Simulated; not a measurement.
CdSnN$_{2}$ in space group R-3m (No. 166; Cd on 3a, Sn on 3b, N on 6c) under volume change, r²SCAN in a plane-wave PAW code, shape and atoms relaxed at each volume.

```json
[
 {"V (Å³/atom)": "11.576", "E − E(relaxed) (meV/atom)": "66.3", "P (GPa)": "20.33", "gap on the k-mesh (eV)": "0.96"},
 {"V (Å³/atom)": "11.958", "E − E(relaxed) (meV/atom)": "27.7", "P (GPa)": "12.34", "gap on the k-mesh (eV)": "0.71"},
 {"V (Å³/atom)": "12.340", "E − E(relaxed) (meV/atom)": "6.5", "P (GPa)": "5.63", "gap on the k-mesh (eV)": "0.48"},
 {"V (Å³/atom)": "12.721", "E − E(relaxed) (meV/atom)": "0.0", "P (GPa)": "0.00", "gap on the k-mesh (eV)": "0.25"},
 {"V (Å³/atom)": "13.103", "E − E(relaxed) (meV/atom)": "5.8", "P (GPa)": "-4.71", "gap on the k-mesh (eV)": "0.04"},
 {"V (Å³/atom)": "13.485", "E − E(relaxed) (meV/atom)": "21.8", "P (GPa)": "-8.65", "gap on the k-mesh (eV)": "0.00"},
 {"V (Å³/atom)": "13.866", "E − E(relaxed) (meV/atom)": "46.4", "P (GPa)": "-11.91", "gap on the k-mesh (eV)": "0.00"}
]
```

Q: What does a third-order Birch–Murnaghan fit give for V₀, B₀ and B′?

A: V₀ = 12.72 Å³/atom, B₀ = 171 GPa, B′ = 4.9.

The start of the workflow was typed in or built on a structure type; neither database checked (COD, Materials Project) lists it. Its standing as an ambient phase is unchecked. The cell was relaxed with r²SCAN under the symmetry of its start; its stability against distortions is not shown here. Its formation energy is positive at this level, so the cell may be metastable or incomplete. Spin–orbit coupling is left out wherever it is not named.

Potentials: the later of the program's two PAW sets.
